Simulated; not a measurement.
ThZr2

Method: PBEsol, scalar-relativistic; no spin polarisation; PAW, 420 eV, 10×10×10 k-mesh, Gaussian smearing of 0.05 eV. The datasets are the program's generated set soft_2.

```
Th Zr
1.0
     0.00000    2.30010    7.06211
     2.30037    0.00000    7.06211
     2.30037    2.30010    0.00000
Th Zr
1 2
Direct
  0.00000 0.00000 0.00000
  0.32594 0.32594 0.67406
  0.67406 0.67406 0.32594
```

The chain of runs began from a structure of the Materials Project database, expanded in volume; all values here are this work's own. Such entries can be computed or ordered models and not known phases.

The cell is relaxed to zero pressure at this level.

The cell has space group I4/mmm (read at 0.01 Å). In it the stress is -0.01, 0.00, 0.02, 0.00, 0.00, 0.00 GPa and the largest force component 0.002 eV/Å. Each change below starts from this cell, without further relaxation. Stress is in GPa, positive in compression, in the order xx, yy, zz, yz, xz, xy; energies are counted from the cell above and are free energies with the smearing's entropy, which match forces and stress in a metal.

Task: One atom was moved along a Cartesian axis, and these forces appeared. Which atom, and about how far?
```tsv
atom	Fx (eV/Å)	Fy	Fz
Th1	0.000	0.000	0.253
Zr2	0.000	0.000	-0.549
Zr3	0.000	0.000	0.296
```

Result: Atom 2 (Zr) is moved by 0.08 Å along z; the energy changes by 22.3 meV per cell.

Task: What stress follows from an engineering strain of 1 % in zz, atoms carried along?

Result: -0.71, -0.70, -1.15, 0.00, 0.00, 0.00 GPa; the energy changes by 2.7 meV per cell.
```tsv
atom	Fx (eV/Å)	Fy	Fz
Th1	0.000	0.000	0.000
Zr2	0.000	0.000	-0.022
Zr3	0.000	0.000	0.022
```
The change of the stress over the strain gives a clamped-atom stiffness of about 117 GPa for this component, a secant value that lies under the elastic constant in tension and over it in compression, by several per cent for each per cent of strain.
In a harmonic crystal the energy would rise by V(½Cε² − σ₀ε), with σ₀ the stress of the unstrained cell, = 2.7 meV, which matches.

These numbers lack spin–orbit coupling.

Run times: 3 timed runs behind this (PBEsol single point; inputs of 3 atoms) took 4.3 to 17 s of wall time each, on 4 threads (processor not recorded). The program was a development build.
